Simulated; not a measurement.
Task: Each is relaxed and computed with PBEsol (plane waves, PAW). Which is the only one with a gap?
(A) SnGe3, P-4m2 (Ge on 2g, Ge on 1a, Sn on 1c)
(B) SiGe, R-3m (Ge on 3a, Si on 3b)
(C) ZnSnN2, R-3m (Zn on 3a, Sn on 3b, N on 6c)
(D) SnGe, Pmma (Ge on 2e, Sn on 2f)

Result: C, ZnSnN2, R-3m (Zn on 3a, Sn on 3b, N on 6c). ZnSnN2: gap 0.68 eV (indirect); SnGe: metal; SiGe: metal; SnGe3: metal. Typed or built starts, not in the databases checked: ZnSnN2, R-3m (Zn on 3a, Sn on 3b, N on 6c); SnGe, Pmma (Ge on 2e, Sn on 2f); SiGe, R-3m (Ge on 3a, Si on 3b); SnGe3, P-4m2 (Ge on 2g, Ge on 1a, Sn on 1c). Unstable at this level: ZnSnN2, R-3m (Zn on 3a, Sn on 3b, N on 6c); SiGe, R-3m (Ge on 3a, Si on 3b). All cells were relaxed under the symmetry of their starts (and spin orders); stability against distortions was not tested throughout. Spin–orbit coupling is left out wherever it is not named.

Potentials: the earlier of the program's two PAW sets. The files were generated under PBE; for other functionals the program regenerates the frozen cores, and for LDA and PBEsol the local potential too.
